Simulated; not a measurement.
Input:

Input:
```yaml
crystal:
  lattice:
    - [1.5993060032, 0.9233597514, 4.7783419973]
    - [-1.5993060032, 0.9233597514, 4.7783419973]
    - [0.0, -1.8467195029, 4.7783419973]
  atoms:
    - { symbol: Ti, position: [0.7503771852, 0.7503771852, 0.7503771852] }
    - { symbol: Ti, position: [0.2496228148, 0.2496228148, 0.2496228148] }
    - { symbol: B, position: [0.0, 0.0, 0.0] }
kpoints:
  mp_grid: { grid: [15, 15, 15] }
hamiltonian:
  xc: r2scan
  dispersion: d4
  pseudopotentials: { paw: { folder: ./paw }, kind: paw }
scf:
  occupations: { method: gaussian, width: 0.05 }
relax:
  f_tol: 0.002
  max_steps: 60
  cell: { stress_tol: 0.015 }
output: { eigenvalues: true }
```

Output (shortened):

```
basis.fft_grid_basis auto: the FFT boxes are laid along the combinations [[1, 0, -1], [0, 1, -1], [0, 0, 1]] of the cell's own vectors, 3.199, 3.199 and 5.123 …
Pseudopotential: Ti, paw, valence charge 12
Pseudopotential: B, paw, valence charge 3
Functional definition: r2SCAN
Crystal: 3 atoms, lattice volume = 42.338 Å³
Basis set: ecut = 500 eV, 1073 PW (Γ), FFT grids on a1−a3, a2−a3, a3, exchange–correlation on 96×96×160 points (64 copies of the dense FFT grid, shifted against one another)
Bands: 18, of which v1, the nominal top of the filled ones, is band 14 counted from 1 (13 counted from 0)
Symmetry: 12 space group operations
Space group: R-3m (ITA 166), of the structure as read, at distance tolerance 3.5e-5 Å
k-points: 344 of 3375
SCF iter   1: F=—  HF=-5168.921545 eV  |F-HF|=—  |Δ(HF+E_count)|=         —  Δρ=1.23e-1  dr2=1.17e1  dr2_τ=5.71e-1  ethr=3.10e-3  ⟨swp⟩=3.5  Hψ=24443  notcnv=0
preconditioner: auto → Kerker (q_TF=auto, 2.531 Å⁻¹)
SCF iter   2: F=—  HF=-5166.679239 eV  |F-HF|=—  |Δ(HF+E_count)|=    2.24e0  Δρ=3.64e-2  dr2=1.42e0  dr2_τ=7.83e-2  ethr=3.10e-3  ⟨swp⟩=2.8  Hψ=15146  notcnv=0  defer=103
SCF iter   3: F=—  HF=-5166.529350 eV  |F-HF|=—  |Δ(HF+E_count)|=   1.50e-1  Δρ=1.43e-2  dr2=1.57e-1  dr2_τ=5.47e-3  ethr=3.10e-3  ⟨swp⟩=2.1  Hψ=10372  notcnv=0  defer=102
SCF iter   4: F=—  HF=-5166.531447 eV  |F-HF|=—  |Δ(HF+E_count)|=   2.10e-3  Δρ=3.58e-3  dr2=1.13e-2  dr2_τ=1.79e-4  ethr=5.80e-4  ⟨swp⟩=2.1  Hψ=10193  notcnv=0  defer=107
SCF iter   5: F=—  HF=-5166.531086 eV  |F-HF|=—  |Δ(HF+E_count)|=   3.61e-4  Δρ=1.34e-3  dr2=1.09e-3  dr2_τ=2.54e-5  ethr=4.17e-5  ⟨swp⟩=2.1  Hψ=9721  notcnv=0  defer=108
SCF iter   6: F=—  HF=-5166.530980 eV  |F-HF|=—  |Δ(HF+E_count)|=   1.06e-4  Δρ=2.94e-4  dr2=3.64e-5  dr2_τ=1.74e-6  ethr=4.05e-6  ⟨swp⟩=2.1  Hψ=8488  notcnv=0  defer=106
SCF iter   7: F=—  HF=-5166.530998 eV  |F-HF|=—  |Δ(HF+E_count)|=   1.74e-5  Δρ=7.26e-5  dr2=2.87e-6  dr2_τ=9.72e-8  ethr=1.35e-7  ⟨swp⟩=2.0  Hψ=8032  notcnv=0  defer=106
SCF iter   8: F=—  HF=-5166.530999 eV  |F-HF|=—  |Δ(HF+E_count)|=   8.13e-7  Δρ=1.58e-5  dr2=1.21e-7  dr2_τ=2.53e-9  ethr=1.06e-8  ⟨swp⟩=2.0  Hψ=7974  notcnv=0  defer=106
SCF iter   9: F=-5166.530999 eV  HF=-5166.530999 eV  |F-HF|=1.50e-8  |Δ(HF+E_count)|=   2.34e-8  Δρ=7.53e-6  dr2=2.60e-8  dr2_τ=1.11e-9  ethr=3.70e-10  ⟨swp⟩=6.4  Hψ=26345  notcnv=0
SCF 1 converged in 9 iterations: F = -5166.530999 eV  dr2 = 2.60e-8
relax step   1: F+E_penalty+E_count = -5166.53099857 eV  Δ(F+E_penalty+E_count) = +0.000e0 eV  max|allowed force component| = 3.896e-3 eV/Å  Δτ_max = 0.0000 Å  P = +0.025 GPa  Ω = 42.338 Å³  (9 SCF iters, dr2 threshold 1.00e-7 eV, accepted)
Crystal: 3 atoms, lattice volume = 42.391 Å³
iter 1 solved again at ethr=1.04e-7 eV; its pass at ethr=3.10e-3 eV (dr2=2.80e-5 eV) is discarded
SCF iter   1: F=—  HF=-5166.530674 eV  |F-HF|=—  |Δ(HF+E_count)|=         —  Δρ=3.59e-4  dr2=3.05e-5  dr2_τ=2.93e-4  ethr=1.04e-7  ⟨swp⟩=2.0  Hψ=39068  notcnv=0
preconditioner: auto → Kerker (q_TF=auto, 2.531 Å⁻¹)
SCF iter   2: F=—  HF=-5166.530995 eV  |F-HF|=—  |Δ(HF+E_count)|=   3.20e-4  Δρ=1.36e-4  dr2=3.07e-6  dr2_τ=4.74e-7  ethr=1.04e-7  ⟨swp⟩=2.0  Hψ=10855  notcnv=0
SCF iter   3: F=—  HF=-5166.530996 eV  |F-HF|=—  |Δ(HF+E_count)|=   1.31e-6  Δρ=6.01e-5  dr2=6.11e-7  dr2_τ=5.78e-8  ethr=1.14e-8  ⟨swp⟩=2.3  Hψ=8340  notcnv=0
SCF iter   4: F=-5166.530997 eV  HF=-5166.530997 eV  |F-HF|=1.74e-8  |Δ(HF+E_count)|=   5.50e-7  Δρ=1.03e-5  dr2=3.30e-8  dr2_τ=1.77e-9  ethr=2.37e-10  ⟨swp⟩=2.5  Hψ=23420  notcnv=0
SCF 2 converged in 4 iterations: F = -5166.530997 eV  dr2 = 3.30e-8
relax step   2: F+E_penalty+E_count = -5166.53099674 eV  Δ(F+E_penalty+E_count) = +1.825e-6 eV  max|allowed force component| = 1.478e-3 eV/Å  Δτ_max = 0.0016 Å  P = -0.071 GPa  Ω = 42.391 Å³  energy of the carried Pulay correction = -2.880e-5 eV  (4 SCF …
Crystal: 3 atoms, lattice volume = 42.358 Å³
iter 1 solved again at ethr=1.46e-8 eV; its pass at ethr=3.10e-3 eV (dr2=3.95e-6 eV) is discarded
SCF iter   1: F=—  HF=-5166.530966 eV  |F-HF|=—  |Δ(HF+E_count)|=         —  Δρ=1.36e-4  dr2=4.38e-6  dr2_τ=5.15e-5  ethr=1.46e-8  ⟨swp⟩=2.0  Hψ=38543  notcnv=0
preconditioner: auto → Kerker (q_TF=auto, 2.531 Å⁻¹)
SCF iter   2: F=—  HF=-5166.531026 eV  |F-HF|=—  |Δ(HF+E_count)|=   5.96e-5  Δρ=4.55e-5  dr2=2.62e-7  dr2_τ=6.46e-8  ethr=1.46e-8  ⟨swp⟩=2.0  Hψ=10858  notcnv=0
SCF iter   3: F=—  HF=-5166.531026 eV  |F-HF|=—  |Δ(HF+E_count)|=   1.59e-7  Δρ=2.27e-5  dr2=7.63e-8  dr2_τ=9.10e-9  ethr=1.20e-10  ⟨swp⟩=5.0  Hψ=25833  notcnv=0
SCF iter   4: F=-5166.531026 eV  HF=-5166.531026 eV  |F-HF|=8.29e-10  |Δ(HF+E_count)|=   7.28e-8  Δρ=2.97e-6  dr2=3.39e-9  dr2_τ=1.05e-10  ethr=1.20e-10  ⟨swp⟩=5.0  Hψ=24439  notcnv=0
SCF 3 converged in 4 iterations: F = -5166.531026 eV  dr2 = 3.39e-9
relax step   3: F+E_penalty+E_count = -5166.53102583 eV  Δ(F+E_penalty+E_count) = -2.909e-5 eV  max|allowed force component| = 1.317e-3 eV/Å  Δτ_max = 0.0007 Å  P = +0.009 GPa  Ω = 42.358 Å³  energy of the carried Pulay correction = -1.060e-5 eV  (4 SCF …
Crystal: 3 atoms, lattice volume = 42.358 Å³
iter 1 solved again at ethr=3.39e-8 eV; its pass at ethr=3.10e-3 eV (dr2=9.16e-6 eV) is discarded
SCF iter   1: F=—  HF=-5166.531039 eV  |F-HF|=—  |Δ(HF+E_count)|=         —  Δρ=3.98e-6  dr2=3.63e-9  dr2_τ=4.73e-9  ethr=3.39e-8  ⟨swp⟩=3.0  Hψ=40466  notcnv=0
preconditioner: auto → Kerker (q_TF=auto, 2.531 Å⁻¹)
SCF iter   2: F=—  HF=-5166.531038 eV  |F-HF|=—  |Δ(HF+E_count)|=   7.31e-7  Δρ=2.48e-6  dr2=1.78e-9  dr2_τ=1.29e-10  ethr=1.34e-11  ⟨swp⟩=2.0  Hψ=10245  notcnv=0
SCF iter   3: F=—  HF=-5166.531038 eV  |F-HF|=—  |Δ(HF+E_count)|=   1.25e-9  Δρ=3.83e-7  dr2=3.71e-11  dr2_τ=1.19e-11  ethr=6.60e-12  ⟨swp⟩=2.0  Hψ=8084  notcnv=0
SCF iter   4: F=—  HF=-5166.531038 eV  |F-HF|=—  |Δ(HF+E_count)|=  5.00e-11  Δρ=1.69e-7  dr2=1.05e-11  dr2_τ=8.43e-13  ethr=1.00e-12  ⟨swp⟩=2.0  Hψ=7996  notcnv=0
SCF iter   5: F=-5166.531038 eV  HF=-5166.531038 eV  |F-HF|=1.82e-12  |Δ(HF+E_count)|=  2.73e-12  Δρ=4.97e-8  dr2=1.24e-12  dr2_τ=8.28e-14  ethr=1.00e-12  ⟨swp⟩=3.6  Hψ=23019  notcnv=0
SCF 4 converged in 5 iterations: F = -5166.531038 eV  dr2 = 1.24e-12
relax step   4: F+E_penalty+E_count = -5166.53103833 eV  Δ(F+E_penalty+E_count) = -1.250e-5 eV  max|allowed force component| = 1.322e-3 eV/Å  Δτ_max = 0.0000 Å  P = +0.009 GPa  Ω = 42.358 Å³  stress off target by 1.09e-2 GPa  SCF on the basis re-selected at …
basis re-selected at this cell: Δ(F+E_penalty+E_count) = -1.250e-5 eV, ΔP = +0.000 GPa vs the last step
the relaxation is at rest under the 12 symmetry operations that the run kept from its start: a minimum is not shown …
SCF converged after 5 iterations
Stability not checked: this state was not tested for a lower state beside it, because too few of the mixer's solves of this state at the end of the SCF gave a …
Free energy (F): -5166.531038 eV
Harris-Foulkes:  -5166.531038 eV  (|F-HF|=1.82e-12)
Internal energy: -5166.527867 eV  (E = F + TS)
E sigma→0 (E₀):  -5166.529452 eV
Entropy (-TS):   -0.003172 eV (-1.057 meV/atom)
Fermi energy:    11.716223 eV
--- Per-component energies (eV) ---
  E_band       = -351.987502
  E_kinetic    = 607.427766
  E_local      = -1858.259485  (includes V_loc(G=0)·N_el)
  E_nonlocal   = 127.268943
  E_hartree    = 735.622144
  E_xc         = -255.884550
  E_vxc        = -362.693768  (∫ρ·V_xc dr)
  E_paw        = -2179.943792  (= ΣΔE_a)
  E_vpaw       = -359.545428  (= ΣTr[D̂ρ^β])
  E_aug_tail   = -0.000042  (compensation charges beyond the density's cutoff)
  E_vtau       = 22.570234  (kinetic-family band-sum trace: ∫τ·v_τ [+ j·A + Jᵃ·Aᵃ] dr)
  E_ewald      = -2341.965443
  E_disp       = -0.268052  (pairwise vdW)
  E_core_change = -0.525355  (= ΣΔE_core)
  E_smearing   = -0.003172  (= −TS)
  E_closure    = 0.000000  (closes the sum)
  Σ components = -5166.531038   (vs F -5166.531038, Δ=0.00e0)
  [band-id]    e_kinetic+e_local+e_nonlocal+2·e_hartree+e_vxc+e_vpaw+e_augmentation_tail+e_vtau = -351.987493   (vs E_band -351.987502, Δ=9.62e-6)
--- Forces (eV/Å), atoms counted from 1 ---
  atom   1  Ti     0.00000000     0.00000000    -0.00132246
  atom   2  Ti     0.00000000     0.00000000     0.00132246
  atom   3  B      0.00000000     0.00000000     0.00000000
  max |Σ_I F_I| component: 3.70e-17 eV/Å
--- Stress (GPa, compression-positive) ---
        0.010903       0.000000       0.000000
        0.000000       0.010903       0.000000
        0.000000       0.000000       0.004132
  P = ⅓ Tr σ = 0.0086 GPa (0.086 kbar)
--- Band table (eV; the first three rows and the last of 344) ---
  k-point 0: bands = ["-47.0090", "-46.9274", "-22.4281", "-22.0775", "-22.0775", "-22.0031", "-22.0031", "-21.9572", "3.0156", "8.1760", "10.8612", "10.8612", "10.8768", "12.6813", "12.6813", "13.5781", "14.1252", "14.1252"]
  k-point 1: bands = ["-47.0070", "-46.9270", "-22.4215", "-22.0868", "-22.0791", "-22.0143", "-22.0063", "-21.9609", "3.1023", "8.2532", "10.4702", "10.8871", "11.1643", "12.6228", "12.7198", "13.6044", "14.0083", "14.1417"]
  k-point 2: bands = ["-47.0010", "-46.9263", "-22.4024", "-22.1129", "-22.0836", "-22.0460", "-22.0154", "-21.9721", "3.3543", "8.4741", "10.0552", "10.9534", "11.2679", "12.4579", "12.8324", "13.5962", "13.8002", "14.2024"]
  k-point 343: bands = ["-46.9687", "-46.9656", "-22.2170", "-22.1851", "-22.0573", "-22.0535", "-22.0323", "-22.0317", "3.7507", "6.8572", "11.0881", "11.2256", "12.1053", "12.2940", "12.9725", "13.1763", "13.7961", "13.8215"]
--- Relaxed structure (3 steps of the walk, 3 accepted, 1 SCFs on fresh bases) ---
  F+E_penalty+E_count = -5166.53103833 eV   max|allowed force component| = 1.322e-3 eV/Å   (the final SCF, on the basis selected at the relaxed cell)
  cell:  # Å, volume = 42.3577 Å³
    - [1.5985461618927737, 0.922921056864146, 4.785105458023292]
    - [-1.5985461618927737, 0.922921056864146, 4.785105458023292]
    - [0.0, -1.8458421137783623, 4.785105458013636]
  atoms:
    - { symbol: Ti, position: [0.750315356801589, 0.750315356801589, 0.7503153568015892] }
    - { symbol: Ti, position: [0.249684643198411, 0.249684643198411, 0.24968464319841105] }
    - { symbol: B, position: [0.0, 0.0, 0.0] }
```

Cost: around 80 core-seconds (rough) on shared cores.

The start of the workflow was typed in or built on a structure type; neither database checked (COD, Materials Project) lists it. Whether it is the stable phase at ambient conditions was not checked. Symmetry was held in the r²SCAN+D4 relaxation; its stability against distortions is not shown here. No spin polarisation was allowed.

Potentials: the earlier of the program's two PAW sets. The files were generated under PBE; for other functionals the program regenerates the frozen cores, and for LDA and PBEsol the local potential too.

The program is a plane-wave DFT code.
